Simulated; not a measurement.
Starting cell, ZrSi2 (C49 type, space group Cmcm):

```
CELL_PARAMETERS angstrom
      1.85222    -7.39608     0.00000
      1.85222     7.39608     0.00000
      0.00000     0.00000     3.67894
ATOMIC_POSITIONS crystal
  Si 0.94684 0.05316 0.75000
  Si 0.05316 0.94684 0.25000
  Si 0.24979 0.75021 0.75000
  Si 0.75021 0.24979 0.25000
  Zr 0.60537 0.39463 0.75000
  Zr 0.39463 0.60537 0.25000
```

Scan: atom 1 (Si, nearest neighbour Si at 2.420 Å; its periodic images, 3.7 Å or more away, move with it) is displaced along Cartesian x, direction (1.000, 0.000, 0.000) in Cartesian axes, by s. The other atoms stay.

Level of theory: PBE (plane waves to 420 eV, PAW, scalar-relativistic). k mesh 10×10×10 (Γ-centred), Fermi-Dirac smearing 0.05 eV. The energy includes the smearing's −TS. With partly filled bands, energies and forces of such displacements shift with the k mesh and the smearing. Relaxed ZrSi2 has the space group of a phase filed in the COD or a table of measured cells, and wasn't matched to it further. ZrSi2 is run without spin polarisation. ZrSi2 was relaxed with its symmetry unable to fall. ΔE is measured from the undisplaced structure. The last digit holds for this mesh only.

```json
[
 {"s (Å)": "-0.730", "ΔE (meV/cell)": "2344.6"},
 {"s (Å)": "-0.584", "ΔE (meV/cell)": "1523.1"},
 {"s (Å)": "-0.438", "ΔE (meV/cell)": "865.8"},
 {"s (Å)": "-0.292", "ΔE (meV/cell)": "387.7"},
 {"s (Å)": "-0.146", "ΔE (meV/cell)": "97.3"},
 {"s (Å)": "0.000", "ΔE (meV/cell)": "0.0"},
 {"s (Å)": "0.146", "ΔE (meV/cell)": "97.3"},
 {"s (Å)": "0.292", "ΔE (meV/cell)": "387.7"},
 {"s (Å)": "0.438", "ΔE (meV/cell)": "865.8"},
 {"s (Å)": "0.584", "ΔE (meV/cell)": "1523.1"},
 {"s (Å)": "0.730", "ΔE (meV/cell)": "2344.6"}
]
```

Q: What force constant k = d²E/ds² at s = 0 does the table give?

A: 9.1 eV/Å². It is the second difference of the nearest points, corrected with the next pair.

Q: With k = 9.14 eV/Å² from the forces, is the well harmonic out to s = 0.730 Å?

A: ½ks² = 2436 meV/cell against the computed 2345 meV/cell, so the well is close to harmonic there.

(For displaced atoms, the force is minus the slope of the energy, and its curvature is a force constant, which sets phonon frequencies.)
